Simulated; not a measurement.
**Sc started on an In site and Sc started on an In site, 7.46 Å apart on the ideal sites in zincblende InAs, 64 atoms, charge 0**

All numbers below come from DFT, PBEsol, PAW, plane waves.

Command:

```sh
dft run in.yaml --threads 4 --pin off --max-ram 61750MiB --runs-dir r --events-out ev --progress --plain --backend cuda --devices 0, --max-vram 37GiB
```

The input less its lattice and atoms:

```yaml
crystal:
  symmetry: { detect: false }
kpoints:
  mp_grid: { grid: [1, 1, 1], shift: [0.25, 0.25, 0.25] }
hamiltonian:
  xc: pbesol
scf:
  occupations: { method: fermi_dirac, width: 0.01 }
relax:
  f_tol: 0.03
  max_steps: 80
  escape_saddle: false
  adjacent_minimum: "off"
output:
  forces: true
  eigenvalues: true
  populations: true
```

Start:

```
In Sc As
1.0
    12.17468    0.00000    0.00000
     0.00000   12.17468    0.00000
     0.00000    0.00000   12.17468
In Sc As
30 2 32
Direct
  0.99982 0.99815 0.99931
  0.99900 0.99762 0.50056
  0.00011 0.50016 0.99742
  0.00005 0.50077 0.49851
  0.50088 0.99922 0.99832
  0.50101 0.00052 0.49870
  0.49961 0.49874 0.00091
  0.25161 0.24935 0.50226
  0.25147 0.74923 0.99638
  0.25120 0.74823 0.50219
  0.75129 0.25025 0.00169
  0.74999 0.24974 0.50153
  0.74708 0.75160 0.00105
  0.74981 0.74825 0.50030
  0.24682 0.00173 0.24705
  0.24697 0.99964 0.75289
  0.25061 0.50148 0.24987
  0.25145 0.50020 0.75029
  0.74924 0.99789 0.24853
  0.75123 0.99983 0.75129
  0.75043 0.50072 0.24940
  0.74608 0.49814 0.74832
  0.00243 0.24918 0.24939
  0.99995 0.25145 0.75080
  0.99946 0.74914 0.24991
  0.99898 0.74942 0.75093
  0.50159 0.24848 0.24798
  0.49978 0.24930 0.74786
  0.49895 0.74856 0.24835
  0.50002 0.75117 0.75239
  0.49857 0.49986 0.50127
  0.25203 0.25077 0.00026
  0.12295 0.12680 0.12471
  0.12361 0.12606 0.62347
  0.12533 0.62635 0.12445
  0.12438 0.62628 0.62325
  0.62310 0.12472 0.12599
  0.62435 0.12402 0.62188
  0.62305 0.62547 0.12353
  0.62519 0.62740 0.62151
  0.37596 0.37753 0.12526
  0.37786 0.37509 0.62389
  0.37494 0.87628 0.12429
  0.37758 0.87366 0.62354
  0.87470 0.37485 0.12270
  0.87418 0.37685 0.62556
  0.87567 0.87498 0.12520
  0.87474 0.87424 0.62374
  0.37629 0.12655 0.37624
  0.37611 0.12683 0.87350
  0.37395 0.62824 0.37657
  0.37459 0.62487 0.87541
  0.87618 0.12671 0.37380
  0.87424 0.12390 0.87475
  0.87277 0.62480 0.37360
  0.87209 0.62452 0.87576
  0.12764 0.37371 0.37673
  0.12455 0.37496 0.87667
  0.12456 0.87504 0.37502
  0.12580 0.87374 0.87307
  0.62500 0.37490 0.37218
  0.62437 0.37596 0.87463
  0.62446 0.87870 0.37705
  0.62384 0.87140 0.87295
```

Steps:

```
 step  energy less the first (eV)  largest force component (eV/Å)
start                       0.000                           0.573
    1                      -0.109                           0.500
    2                      -0.300                           0.041
    3                      -0.302                           0.009
```

A structure on the way, about -0.30 eV from the start:

```
In Sc As
1.0
    12.17468    0.00000    0.00000
     0.00000   12.17468    0.00000
     0.00000    0.00000   12.17468
In Sc As
30 2 32
Direct
  0.99975 0.00008 0.00152
  0.00005 0.00025 0.50088
  0.99891 0.50093 0.99920
  0.00039 0.50020 0.49929
  0.50088 0.99918 0.99940
  0.50006 0.00021 0.49896
  0.49859 0.49870 0.00048
  0.24992 0.24983 0.50173
  0.25023 0.74967 0.99925
  0.24992 0.75016 0.49935
  0.75039 0.25080 0.99953
  0.75013 0.25015 0.49931
  0.74969 0.74918 0.00026
  0.74948 0.74924 0.50166
  0.25061 0.00048 0.25119
  0.25194 0.99950 0.74931
  0.25041 0.50041 0.24788
  0.24931 0.50052 0.75001
  0.74955 0.00037 0.25007
  0.75108 0.00125 0.75047
  0.75047 0.50058 0.24977
  0.74832 0.50129 0.74923
  0.00053 0.25045 0.25096
  0.99935 0.25245 0.74932
  0.00011 0.75037 0.25008
  0.00072 0.75104 0.75015
  0.50034 0.25160 0.24813
  0.50036 0.24927 0.74986
  0.49969 0.75117 0.24894
  0.50125 0.74965 0.74947
  0.49670 0.49765 0.49642
  0.24678 0.24622 0.99642
  0.12552 0.12545 0.12655
  0.12465 0.12489 0.62588
  0.12429 0.62536 0.12419
  0.12478 0.62545 0.62444
  0.62517 0.12509 0.12440
  0.62549 0.12481 0.62416
  0.62395 0.62422 0.12470
  0.62100 0.62168 0.62114
  0.37047 0.37096 0.12096
  0.37591 0.37572 0.62578
  0.37438 0.87560 0.12439
  0.37581 0.87429 0.62381
  0.87529 0.37515 0.12523
  0.87405 0.37610 0.62393
  0.87418 0.87466 0.12515
  0.87460 0.87507 0.62513
  0.37569 0.12638 0.37483
  0.37631 0.12461 0.87531
  0.37521 0.62562 0.37381
  0.37544 0.62508 0.87446
  0.87508 0.12476 0.37509
  0.87617 0.12598 0.87529
  0.87502 0.62563 0.37534
  0.87420 0.62546 0.87383
  0.12613 0.37530 0.37521
  0.12490 0.37630 0.87576
  0.12478 0.87557 0.37520
  0.12551 0.87606 0.87517
  0.62539 0.37584 0.37485
  0.62484 0.37510 0.87477
  0.62527 0.87445 0.37506
  0.62610 0.87468 0.87448
```

End:

```xyz
64
Lattice="12.1747 0.0000 0.0000 0.0000 12.1747 0.0000 0.0000 0.0000 12.1747" Properties=species:S:1:pos:R:3 pbc="T T T"
In   12.1736    0.0002    0.0211
In   12.1737    0.0017    6.0938
In   12.1594    6.0997   12.1620
In    0.0031    6.0880    6.0780
In    6.0978   12.1627   12.1640
In    6.0872    0.0042    6.0774
In    6.0726    6.0738    0.0110
In    3.0397    3.0417    6.1104
In    3.0457    9.1320   12.1698
In    3.0421    9.1314    6.0769
In    9.1330    3.0490   12.1702
In    9.1300    3.0440    6.0766
In    9.1239    9.1242    0.0009
In    9.1217    9.1218    6.1040
In    3.0496    0.0093    3.0563
In    3.0687   12.1694    9.1239
In    3.0547    6.0988    3.0218
In    3.0361    6.0981    9.1331
In    9.1278    0.0043    3.0432
In    9.1418    0.0099    9.1349
In    9.1386    6.0904    3.0373
In    9.1128    6.1046    9.1178
In    0.0063    3.0506    3.0553
In   12.1675    3.0732    9.1234
In    0.0020    9.1338    3.0431
In    0.0065    9.1436    9.1337
In    6.0966    3.0596    3.0221
In    6.0944    3.0369    9.1321
In    6.0859    9.1425    3.0357
In    6.1035    9.1204    9.1189
Sc    6.0432    6.0469    6.0463
Sc    3.0077    3.0092   12.1359
As    1.5305    1.5332    1.5343
As    1.5154    1.5185    7.6212
As    1.5136    7.6114    1.5097
As    1.5182    7.6155    7.6022
As    7.6089    1.5183    1.5102
As    7.6135    1.5200    7.6022
As    7.5996    7.6023    1.5188
As    7.5589    7.5630    7.5556
As    4.5174    4.5206    1.4787
As    4.5699    4.5722    7.6260
As    4.5613   10.6617    1.5168
As    4.5726   10.6432    7.5965
As   10.6593    4.5649    1.5176
As   10.6398    4.5753    7.5965
As   10.6430   10.6464    1.5208
As   10.6491   10.6519    7.6081
As    4.5727    1.5414    4.5655
As    4.5791    1.5236   10.6605
As    4.5742    7.6145    4.5613
As    4.5712    7.6122   10.6521
As   10.6549    1.5201    4.5657
As   10.6658    1.5292   10.6554
As   10.6516    7.6154    4.5658
As   10.6412    7.6174   10.6386
As    1.5388    4.5731    4.5653
As    1.5225    4.5815   10.6614
As    1.5190   10.6582    4.5669
As    1.5263   10.6653   10.6552
As    7.6124    4.5776    4.5634
As    7.6091    4.5710   10.6518
As    7.6129   10.6512    4.5659
As    7.6167   10.6451   10.6410
```

Self-consistency was reached.

Time: 28 s of wall time on one NVIDIA H100 with 4 processor threads, on a host shared with other runs; peak host memory 1.7 GiB.

How much energy did the relaxation gain, and which atom moved most?

0.30 eV in 3 steps, from a start with small random displacements; atom 41 (As) moved 0.11 Å, the median atom 0.03 Å (drift of the whole cell removed).

The one k point has no symmetry partners, which can distort the end along one axis.
